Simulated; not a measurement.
fluorite-structured RaH2

Computed with an electronic-structure code (plane waves, PAW, 600 eV cutoff): PBE, scalar-relativistic, no spin polarisation, Γ-centred 10×10×10 mesh, 0.05 eV Gaussian smearing. The datasets are the program's generated set soft_2.

```
Ra H
1.0
     0.00000    3.27608    3.27608
     3.27608    0.00000    3.27608
     3.27608    3.27608    0.00000
Ra H
1 2
Direct
  0.00000 0.00000 0.00000
  0.25000 0.25000 0.25000
  0.75000 0.75000 0.75000
```

This is a trial structure made by placing the elements on a prototype's sites, so it needn't be the stable form.

Elastic constants come from the stress of slightly strained cells with relaxed atoms, in GPa, Voigt order xx, yy, zz, yz, xz, xy in the Cartesian frame of the vectors above.

Problem. Give the elastic tensor.

Solution. 
```
44 16 16  0  0  0
16 44 16  0  0  0
16 16 44  0  0  0
 0  0  0 17  0  0
 0  0  0  0 17  0
 0  0  0  0  0 17
```

Problem. Is the crystal mechanically stable, and what are its polycrystalline moduli?

Solution. Stable against homogeneous strain: the smallest eigenvalue of the tensor is 16.7 GPa. Hill averages: K = 25 GPa, G = 15.7 GPa, E = 39 GPa, ν = 0.24.

For a cubic crystal three numbers say it all: C11 = 44.3, C12 = 15.6, C44 = 16.7 GPa. K = (C11 + 2C12)/3 = 25.2 GPa. The two shear moduli are C44 and C′ = (C11 − C12)/2 = 14.4 GPa, so Zener's ratio C44/C′ is 1.16: nearly isotropic. The Cauchy pressure C12 − C44 is -1.1 GPa; pair forces would make it zero if every atom sat on a centre of inversion, which isn't so here, so internal relaxation also enters.

The equation of state, an independent route, gives B0 = 25 GPa, against 25 GPa here.

 Scalar-relativistic only: spin–orbit splittings of the heavy atoms' levels are missing.

Wall times with 3 atoms in the input, where recorded: PBE single point (8 runs), 4.4 to 27 s each; PBE elastic-constant run, 88 s. They ran on 2 threads (processor not recorded). Each time covers all that its run computed. The program was a development build.
